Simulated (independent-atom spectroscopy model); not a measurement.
# Li₂NiF₄: ion backscattering

Material: Li₂NiF₄, density 3.546 g/cm³ (from a DFT-relaxed cell). Calculated for a thin film: kinematic factor at the mean atomic weight, Rutherford cross section in the laboratory frame with L'Ecuyer screening, area = atoms × cross section. Energy loss, isotope splitting and nuclear resonances are left out, resolution is ideal, and atoms about as light as the ion give no peak.

Conditions: 0.1 MeV ¹H ions, scattering angle 165°.

```tsv
energy (keV)	assignment	relative intensity	kinematic factor	cross section (b/sr)
56.3	Li	2.3	0.5628	1.16
81.2	F	42.5	0.8117	10.7
93.5	Ni	100.0	0.9347	101
```

Question: How do the shares of the listed intensity compare with the atomic fractions?

Answer: Ni: 69.0 % of the intensity, 14.3 % of the atoms; F: 29.4 % of the intensity, 57.1 % of the atoms; Li: 1.6 % of the intensity, 28.6 % of the atoms. The Rutherford cross section grows roughly as Z².
